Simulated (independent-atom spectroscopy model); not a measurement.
Photoelectron survey of Y₃SbO₇

Material: Y₃SbO₇, density 5.723 g/cm³ (from a DFT-relaxed cell). Simulated without chemical shifts from Dirac-Slater cross sections, dipole angular factors and TPP-2M paths; analyser transmission is flat. The TPP-2M gap parameter is set to 0, which shortens the paths if the solid is an insulator. Listed are full shells bound by more than 14 eV, with kinetic energy above 150 eV and area above 1 % of the strongest (a doublet is listed only if both partners pass the cuts on binding and kinetic energy, and then whole if its stronger partner passes 1 %); Auger lines and the 2s levels of N, O and F are left out, and shallow levels are bands in real solids.

Conditions: photon energy 1486.7 eV, 90° between source and analyser.

| binding energy (eV) | assignment | relative intensity |
| --- | --- | --- |
| 23.1 | Y 4p3/2 | 11.5 |
| 24.4 | Y 4p1/2 | 5.9 |
| 32.1 | Sb 4d5/2 | 11.0 |
| 33.3 | Sb 4d3/2 | 7.7 |
| 43.8 | Y 4s | 6.6 |
| 95.6 | Sb 4p | 17.8 |
| 153.2 | Sb 4s | 5.4 |
| 155.8 | Y 3d5/2 | 57.1 |
| 157.7 | Y 3d3/2 | 39.4 |
| 298.8 | Y 3p3/2 | 77.4 |
| 310.6 | Y 3p1/2 | 39.4 |
| 392.0 | Y 3s | 32.7 |
| 528.2 | Sb 3d5/2 | 68.6 |
| 532.0 | O 1s | 100.0 |
| 537.5 | Sb 3d3/2 | 47.1 |
| 766.4 | Sb 3p3/2 | 36.4 |
| 812.7 | Sb 3p1/2 | 16.8 |
| 940.0 | Sb 3s | 11.2 |
